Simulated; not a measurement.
A starting guess for Ru2C:

```
CELL_PARAMETERS angstrom
      2.93844     0.00000     0.00000
     -1.46922     2.54476     0.00000
      0.00000     0.00000     4.74031
ATOMIC_POSITIONS crystal
  C  0.00000 0.00000 0.00000
  Ru 0.33333 0.66667 0.25200
  Ru 0.66667 0.33333 0.74800
```

**Question.** What pressure and largest force component does r²SCAN in a plane-wave PAW code find here?

**Answer.** -7.5 GPa and 0.19 eV/Å.

**Question.** Cell and atoms are relaxed under the start's symmetry. What changes?

**Answer.** The volume shrinks by 4.9 % and the energy changes by -52 meV/atom; space group P-3m1. Structure at the end of this first relaxation, on a coarse k-mesh:
```
CELL_PARAMETERS angstrom
      2.79965     0.00000     0.00000
     -1.39983     2.42457     0.00000
      0.00000     0.00000     4.96359
ATOMIC_POSITIONS crystal
  C  0.00000 0.00000 0.00000
  Ru 0.33333 0.66667 0.26429
  Ru 0.66667 0.33333 0.73571
```

A made-up cell: these elements were put on the sites of a structure type; neither database checked (COD, Materials Project) lists it. Whether it is the stable phase at ambient conditions was not checked. Symmetry was held in the r²SCAN relaxation; its stability against distortions is not shown here. The run is not spin-polarised.

Potentials: the earlier of the program's two PAW sets. The files were generated under PBE; for other functionals the program regenerates the frozen cores, and for LDA and PBEsol the local potential too.
